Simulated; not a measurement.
Q: Monolayer ZrAs4Ge2 (MA2Z4 (octahedral core, outer Z over the far inner Z)-type, P-3m1 in the vacuum cell, 7 atoms) is relaxed with DFT-PBE with PAW potentials. What in-plane lattice and thickness result?

A: a = 3.864 Å; 10.16 Å between the outermost nuclei.

Electronic character: metallic. Work function: 4.57 eV. Gap with spin–orbit coupling: none. Highest zone-centre frequency: 296 cm⁻¹. Dynamical stability at Γ: no clearly imaginary mode.

The layer was typed in or built on a layer type; whether it exists free-standing was not checked. The cell was relaxed with PBE under the symmetry of its start. The run is not spin-polarised. As this level gives no gap, phonon frequencies hold no LO–TO term and depend on the k-mesh and smearing (Fermi–Dirac, 0.1 eV here). Scalar-relativistic: spin–orbit coupling is off unless named, which matters more the heavier the elements.

Potentials: the later of the program's two PAW sets.
